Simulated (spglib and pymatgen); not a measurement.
Space group P6/mmm (No. 191); a = b = 4.075 Å, c = 3.990 Å, α = β = 90.00°, γ = 120.00°

| atom | site | symmetry | x | y | z |
|---|---|---|---|---|---|
| Y | 1a | 6/mmm | 0.0000 | 0.0000 | 0.0000 |
| Si | 2d | -6m2 | 0.3333 | 0.6667 | 0.5000 |

In a 2×2×2 supercell of the conventional cell, repeated periodically, the Si atom at (0.3333, 0.6667, 0.5000) of the first cell is removed; no atom relaxes.

Which space group has the crystal after this change?

Hexagonal, point group -6m2 (order 12, from 24), Pearson symbol hP23. Sites in one of the equivalent settings:

Space group P-6m2 (No. 187); a = 8.151 Å, b = 8.151 Å, c = 7.980 Å, α = 90.00°, β = 90.00°, γ = 120.00°

```csv
atom,site,symmetry,x,y,z
Y,6n,.m.,0.3333,0.1667,0.2500
Y,2h,3m.,0.3333,0.6667,0.2500
Si,1b,-6m2,0.0000,0.0000,0.5000
Si,3j,mm2,0.0000,0.5000,0.0000
Si,3k,mm2,0.5000,0.5000,0.5000
Si,3j,mm2,0.1667,0.3333,0.0000
Si,3k,mm2,0.1667,0.3333,0.5000
Si,1e,-6m2,0.6667,0.3333,0.0000
Si,1f,-6m2,0.6667,0.3333,0.5000
```

Structure: Materials Project mp-2568, relaxed with DFT. Worked out with spglib and pymatgen to 0.01 Å.
